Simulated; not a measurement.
Here is the system:

YTaN$_{3}$:
```yaml
crystal:
  lattice:
    - [4.01437, 0.00000, 0.00000]
    - [0.00000, 4.01437, 0.00000]
    - [0.00000, 0.00000, 4.01437]
  atoms:
    - { symbol: Y, position: [0.00000, 0.00000, 0.00000] }
    - { symbol: Ta, position: [0.50000, 0.50000, 0.50000] }
    - { symbol: N, position: [0.50000, 0.50000, 0.00000] }
    - { symbol: N, position: [0.50000, 0.00000, 0.50000] }
    - { symbol: N, position: [0.00000, 0.50000, 0.50000] }
```

This is the PBEsol-relaxed structure.

**Question.** All from PBEsol (plane waves, PAW), unless another level is named. Give the electronic character.

**Answer.** metallic (no gap).

**Question.** And the density of states at the Fermi level?

**Answer.** 0.53 states/eV per atom (mean over ±0.08 eV).

**Question.** Give the formation energy from the elements (no fitted shifts).

**Answer.** -0.95 eV/atom.

**Question.** What about the gap with spin–orbit coupling?

**Answer.** none (metallic).

Space group Pm-3m (cubic perovskite). The start of the workflow was typed in or built on a structure type; neither database checked (COD, Materials Project) lists it. Whether it is the stable phase at ambient conditions was not checked. The cell was relaxed with PBEsol under the symmetry of its start. At this level the phase is dynamically unstable (imaginary phonons). The run is not spin-polarised. With an odd number of electrons in the cell and no spin polarisation, the count alone makes it a metal. The references are the lowest solids computed at this level, not always the standard phases (solids in place of the gases). Spin–orbit coupling is left out wherever it is not named.

Potentials: the earlier of the program's two PAW sets. The files were generated under PBE; for other functionals the program regenerates the frozen cores, and for LDA and PBEsol the local potential too.
